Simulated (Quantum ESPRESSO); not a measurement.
```yaml
crystal:
  lattice:
    - [6.16206, 0.00000, 0.00000]
    - [0.00000, 6.16206, 0.00000]
    - [0.00000, 0.00000, 6.16206]
  atoms:
    - { symbol: Li, position: [0.00000, 0.00000, 0.50000] }
    - { symbol: Li, position: [0.50000, 0.00000, 0.00000] }
    - { symbol: Li, position: [0.00000, 0.50000, 0.00000] }
    - { symbol: Sb, position: [0.00000, 0.00000, 0.00000] }
    - { symbol: S, position: [0.22034, 0.22034, 0.22034] }
    - { symbol: S, position: [0.22034, 0.77966, 0.77966] }
    - { symbol: S, position: [0.77966, 0.77966, 0.22034] }
    - { symbol: S, position: [0.77966, 0.22034, 0.77966] }
```
The geometry is a computed Materials Project entry, not a measured one. It is Li3SbS4 in P-43m; whether this form has been observed was not checked. Stability against distortions was not tested.

A lattice sum over point charges, one formal value an element (Li +1, Sb +5, S -2), with no Sternheimer factor, costs far less than a self-consistent run. Taken along the main axis of each site's self-consistent tensor, it gives:

| site | V along that axis, point charges (a.u.) |
|---|---|
| S (atoms 5, 6, 7, 8) | 0.083 |

**Question.** How do the values of a PBE PAW density (pw.x of a modified build of Quantum ESPRESSO, JTH datasets) with the all-electron reconstruction of Petrilli and co-workers compare?

**Answer.** 
```
site  Vzz, PAW (a.u.)  PAW over point charges
----  ---------------  ----------------------
S               1.892                      23
```
  Cores are frozen. Against all-electron runs on small test molecules, this scheme's |Vzz| missed by −3 % on S.
